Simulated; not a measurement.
**Question.** Ti2Cu (MoSi2 or CaC2 type, I4/mmm) is relaxed with plane-wave PAW PBE. What lattice parameters of the conventional cell result?

**Answer.** a = 2.939 Å, c = 10.751 Å.

**Question.** Give the free coordinates with the occupied sites.

**Answer.** In one choice of origin and axes:

```
atom  site  symmetry       x       y       z
----  ----  --------  ------  ------  ------
Ti      4e       4mm  0.0000  0.0000  0.3379
Cu      2a     4/mmm  0.0000  0.0000  0.0000
```

The workflow started from a Materials Project entry (that database holds measured and hypothetical structures alike); the Crystallography Open Database copy checked does not list it. With Ti and Cu taken as one species the cell has the higher symmetry I4/mmm, so it may be an ordered model of a mixed-site phase. Its standing as an ambient phase is unchecked. Symmetry was held in the PBE relaxation; whether a distortion lowers the energy is not shown. The run is not spin-polarised. Axis ratios of metals converge slowly with the k-mesh, so a and c are less sure than the volume.

Potentials: the later of the program's two PAW sets.
